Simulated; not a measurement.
# GaAg: relaxed-ion elastic tensor

The calculation used an electronic-structure code, DFT PBEsol, scalar-relativistic, plane waves, PAW. Plane waves to 420 eV; Γ-centred k mesh 12×12×12; Fermi-Dirac smearing of 0.15 eV. No spin polarisation.

The cell, relaxed at this level:
```xyz
2
Lattice="3.2317 0.0000 0.0000 0.0000 3.2317 0.0000 0.0000 0.0000 3.2317" Properties=species:S:1:pos:R:3 pbc="T T T"
Ga    1.6158    1.6158    1.6158
Ag    0.0000    0.0000    0.0000
```

In a metal, frequencies and elastic constants depend on the k mesh and the smearing, soft modes and shear constants most.

Q: Give the relaxed-ion elastic constants (GPa, Voigt order xx yy zz yz xz xy, on the axes of the cell above).

A:
```
82.0 86.6 86.6  0.0  0.0  0.0
86.6 82.0 86.6  0.0  0.0  0.0
86.6 86.6 82.0  0.0  0.0  0.0
 0.0  0.0  0.0  5.4  0.0  0.0
 0.0  0.0  0.0  0.0  5.4  0.0
 0.0  0.0  0.0  0.0  0.0  5.4
```

Q: Is the crystal stable against homogeneous strain?

A: Too close to call: the least eigenvalue is -4.6 GPa, within what the k mesh leaves open in a metal.

Run time: the PBEsol elastic-constant run behind this (2 atoms in its input) took 30 s (wall time) on one thread (processor not recorded). The program was a development build.
